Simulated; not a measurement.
Screening candidate structures of Si5N3

Computed with an electronic-structure code, DFT PBE, scalar-relativistic, plane waves, PAW. Each cell gets a short relaxation within its symmetry: 420 eV, a coarse mesh through Γ, smearing of 0.2 eV, at most 16 steps to 0.08 eV/Å and 0.8 GPa. No spin polarisation. Energies are free energies per atom, good to about 0.1 eV/atom between metallic cells, end volumes are rough, and groups of ends are read at 0.1 Å.

The candidates are structure types from databases with the species swapped, cells proposed by chemical analogy and random cells on Wyckoff sites, with guessed sizes.

```
 #                       made from                                sites  V start (Å³/atom)
 1               V3Rh5 cell (Amm2)          Si 2a, 4e, 4d; N 2a, 2b, 2b               13.3
 2              random sites (P-1)      Si 1a, 1g, 1f, 2i; N 1e, 1d, 1h               15.9
 3            random sites (P-6m2)              Si 2g, 2i, 1b; N 2g, 1f               14.5
 4             random sites (C2/m)                  Si 8j, 2c; N 4h, 2b               15.9
 5     proposed by analogy (P-43m)                      Si 1a, 4e; N 3c               12.7
 6            Ti3Pd5 cell (P4/mmm)              Si 2g, 2h, 1a; N 2h, 1b               14.1
 7    proposed by analogy (I4/mcm)                 Si 16k, 4b; N 4a, 8h               12.7
 8             Yb3Si5 cell (P-62m)                      Si 2d, 3g; N 3f               16.0
 9              random sites (P-6)          Si 1b, 3k, 1c; N 1a, 1d, 1e               15.6
10             random sites (R-3m)                  Si 9e, 6c; N 6c, 3a               15.8
11            random sites (Im-3m)                      Si 8c, 2a; N 6b               14.3
12            random sites (P-62m)                  Si 3g, 2d; N 2c, 1b               15.5
13               random sites (Pm)      Si 1a, 2c, 1a, 1b; N 1b, 1a, 1b               13.3
14              random sites (P-1)          Si 1a, 2i, 2i; N 1g, 1e, 1c               14.4
15              random sites (P-1)      Si 1g, 1e, 1a, 1f, 1c; N 2i, 1d               15.4
16             random sites (Amm2)                  Si 8f, 2a; N 2a, 4d               12.8
17              random sites (R3m)                  Si 3a, 9b, 3a; N 9b               13.0
18             Ce3Pd5 cell (P-62m)                      Si 3f, 2c; N 3g               13.8
19               random sites (C2)      Si 2a, 2b, 2b, 2a, 2b; N 4c, 2a               14.8
20             random sites (P4/m)                  Si 4k, 1a; N 2f, 1b               12.9
21    proposed by analogy (I4/mcm)                 Si 4c, 16l; N 8h, 4a               12.7
22             random sites (R-3m)                  Si 9e, 3a, 3b; N 9d               12.9
23           random sites (P6/mmm)                  Si 2e, 1a, 2c; N 3g               13.7
24     proposed by analogy (P-3m1)  Si 2d, 2d, 2d, 2d, 2c; N 2d, 2c, 2d               15.1
25             random sites (P3m1)          Si 3d, 1b, 1c; N 1a, 1c, 1b               12.9
26            Ti3Al5 cell (P4/mmm)              Si 4i, 1a; N 1b, 1c, 1d               14.0
27  proposed by analogy (P6_3/mcm)                      Si 6g, 4d; N 6g               12.7
28              Ga3Pt5 cell (Cmmm)              Si 4e, 2b, 4h; N 4j, 2a               11.6
29            random sites (P-4m2)              Si 4k, 1d; N 1b, 1a, 1c               15.2
```

**Question.** What does the screen give?

**Answer.** The lowest end has space group P-3m1 (No. 164) and 13.0 Å³/atom; only candidate 24 reaches it. The lowest start before relaxing, candidate 24, is that one.

| # | E start (eV/atom) | E end (eV/atom) | end group | V end (Å³/atom) | finished | same end as |
| --- | --- | --- | --- | --- | --- | --- |
| 24 | 0.36 | 0.00 | P-3m1 | 13.0 | yes | - |
| 5 | 0.79 | 0.31 | P-43m | 12.2 | yes | - |
| 13 | 9.30 | 0.53 | Pm | 16.1 | stopped early | - |
| 3 | 6.41 | 0.62 | P-6m2 | 22.0 | stopped early | - |
| 4 | 2.16 | 0.64 | C2/m | 14.5 | stopped early | - |
| 16 | 5.75 | 0.68 | Amm2 | 15.2 | stopped early | - |
| 19 | 8.37 | 0.69 | C2 | 12.9 | stopped early | - |
| 6 | 1.82 | 0.83 | P4/mmm | 12.7 | stopped early | - |
| 12 | 3.84 | 0.85 | P-62m | 16.0 | yes | - |
| 14 | 4.52 | 0.86 | P-1 | 14.2 | stopped early | - |
| 22 | 1.87 | 0.89 | Pm-3m | 11.3 | yes | - |
| 7 | 1.71 | 0.89 | P4/mmm | 10.7 | yes | - |
| 18 | 1.64 | 0.89 | P-62m | 12.0 | yes | - |
| 10 | 3.35 | 0.91 | R-3m | 15.1 | yes | - |
| 8 | 2.37 | 0.91 | P-62m | 12.2 | yes | 18 |
| 17 | 1.73 | 0.91 | R3m | 16.8 | stopped early | - |
| 1 | 1.90 | 0.95 | Amm2 | 12.6 | yes | - |
| 21 | 1.70 | 0.97 | I4/mcm | 12.5 | yes | - |
| 15 | 2.22 | 0.99 | P-1 | 12.5 | stopped early | - |
| 20 | 3.03 | 1.02 | P4/m | 14.3 | yes | - |
| 25 | 3.74 | 1.06 | P3m1 | 17.4 | yes | - |
| 28 | 1.70 | 1.07 | Cmmm | 10.7 | stopped early | - |
| 27 | 1.68 | 1.10 | P6_3/mcm | 12.3 | stopped early | - |
| 9 | 1.88 | 1.26 | P-6 | 14.0 | yes | - |
| 2 | 4.08 | 1.39 | P-1 | 12.1 | stopped early | - |
| 29 | 2.68 | 1.43 | P-4m2 | 15.1 | yes | - |
| 26 | 2.04 | 1.49 | P4/mmm | 11.0 | stopped early | - |
| 11 | 1.86 | 1.54 | Im-3m | 10.7 | yes | - |
| 23 | 2.62 | 1.97 | P6/mmm | 13.5 | yes | - |

Energies count from the lowest end; groups are read at 0.1 Å. Cells stopped early, at the step cap or the time limit, are upper bounds. Ends are matched loosely, so a merged end can be a slightly distorted copy, and ends listed apart can be strained forms of one structure.

Weakly bound directions are ill-defined at this level, which has no dispersion term (P-3m1), and this can change margins and order among such cells. The runs shown took about 49 CPU minutes on Intel(R) Xeon(R) Platinum 8259CL CPU @ 2.50GHz (Skylake/Cascade Lake), a shared host. Some candidate types were left out of the draw beforehand, so a known form may be missing.
